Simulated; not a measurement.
TiS₂:
```cif
data_S2Ti
_chemical_formula_sum 'Ti1 S2'
_space_group_name_H-M_alt 'P 1'
_space_group_IT_number 1
_cell_length_a 3.41531
_cell_length_b 3.41531
_cell_length_c 5.79030
_cell_angle_alpha 90.000
_cell_angle_beta 90.000
_cell_angle_gamma 120.000
loop_
_space_group_symop_operation_xyz
  'x, y, z'
loop_
_atom_site_label
_atom_site_type_symbol
_atom_site_fract_x
_atom_site_fract_y
_atom_site_fract_z
_atom_site_occupancy
Ti1 Ti 0.00000 0.00000 0.00000 1
S1 S 0.33333 0.66667 0.24214 1
S2 S 0.66667 0.33333 0.75786 1
```

Relaxed with r²SCAN+D4. r²SCAN+D4 in a plane-wave PAW code gives a gap of 0.16 eV.

Q: What gap does HSE06 give on the same cell (PAW)?

A: 0.64 eV, 0.48 eV more. The hybrid was solved on a coarser mesh and at special points; its gap is the smallest among all of these.

```tsv
k	v1 r²SCAN+D4	c1 r²SCAN+D4	v1 HSE06	c1 HSE06
Γ	0.00	0.62	?	?
A	-0.13	0.60	-0.14	1.15
K	-2.50	1.32	?	?
H	-2.36	1.34	?	?
M	-1.69	0.41	?	?
L	-1.41	0.16	-1.60	0.64
```

Q: Top valence (v1) and lowest conduction level (c1) in eV from each method's valence maximum (which need not be a listed point): supply the withheld HSE06 values.

A: 
- M, v1 HSE06: -1.88
- M, c1 HSE06: 0.88
- Γ, v1 HSE06: 0.00
- Γ, c1 HSE06: 1.16
- K, v1 HSE06: -2.81
- K, c1 HSE06: 2.01
- H, v1 HSE06: -2.63
- H, c1 HSE06: 2.05

Cost on shared cores: the r²SCAN+D4 run (SCF on a 9×9×5 mesh, then bands and DOS) roughly 21 core-seconds, the HSE06 run (SCF on 7×7×4, then a few points) very roughly 70 core-seconds; the tasks are unlike.

Space group P-3m1 (CdI2 type). Symmetry was held in the r²SCAN+D4 relaxation; phonons on a q-mesh show no instability. The run is not spin-polarised.

Potentials: the earlier of the program's two PAW sets.
